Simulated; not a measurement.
SrO:
```
CELL_PARAMETERS angstrom
      4.14812     0.00000     0.00000
     -2.07406     3.59237     0.00000
      0.00000     0.00000    31.00000
ATOMIC_POSITIONS crystal
  Sr 0.33333 0.66667 0.45839
  O  0.66667 0.33333 0.46238
  O  0.33333 0.66667 0.53762
  Sr 0.66667 0.33333 0.54161
```
Free-standing layer in the xy plane with vacuum along z and no interaction between images.

Relaxed with r²SCAN+D4.

### Question
All from plane-wave PAW r²SCAN+D4, unless another level is named. Give the electron affinity (Kohn–Sham).

### Answer
0.98 eV.

### Question
And the HSE06 gap on the r²SCAN+D4 cell?

### Answer
3.07 eV.

### Question
Predict the electron effective mass, in the valley at Γ.

### Answer
0.74 mₑ.

### Question
What about the hole effective mass with spin–orbit coupling, in the valley at K?

### Answer
1.8 mₑ.

Space group P-3m1. The layer was typed in or built on a layer type; whether it exists free-standing was not checked. Symmetry was held in the r²SCAN+D4 relaxation; its stability against distortions is not shown here. Scalar-relativistic: spin–orbit coupling is off unless named, which matters more the heavier the elements.

Potentials: the later of the program's two PAW sets.
